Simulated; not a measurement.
H:
```
H
1.0
    2.86778     0.00000     0.00000
   -1.43389     2.48357     0.00000
    0.00000     0.00000     4.36555
H
4
Direct
  0.33333   0.66667   0.16166
  0.66667   0.33333   0.83834
  0.66667   0.33333   0.66166
  0.33333   0.66667   0.33834
```

Relaxed with LDA. Special points in fractions of this cell's reciprocal vectors: Γ (0.000, 0.000, 0.000); M (0.500, 0.000, 0.000); K (0.333, 0.333, 0.000); A (0.000, 0.000, 0.500); L (0.500, 0.000, 0.500); H (0.333, 0.333, 0.500).

### Question
List the band energies nearest the valence-band maximum at these points for plane-wave PAW LDA.

### Answer
In eV from the valence-band maximum; about four levels below and three above (degenerate sets whole), none deeper than 8.9 eV; points with the same levels are listed once.

```json
[
 {"k": "Γ", "below": "-4.54 -0.34", "above": "6.43 16.55 17.92"},
 {"k": "M", "below": "-1.68 -0.38", "above": "9.58 10.89 13.02"},
 {"k": "K", "below": "-0.78 -0.78", "above": "9.89 12.67 12.67"},
 {"k": "A", "below": "-3.00 -3.00", "above": "11.32 11.32 20.13 20.13"},
 {"k": "L", "below": "-0.97 -0.97", "above": "8.57 8.57 15.87 15.87"},
 {"k": "H", "below": "-0.67 -0.67", "above": "9.62 9.62 11.85 11.85"}
]
```

Space group P6_3/mmc. The cell was relaxed with LDA under the symmetry of its start. The substance is a gas or liquid at ambient conditions; this is its low-temperature solid. A crystal of weakly bound units computed without a dispersion correction: the cell and the soft elastic constants depend strongly on that.

Potentials: the later of the program's two PAW sets.
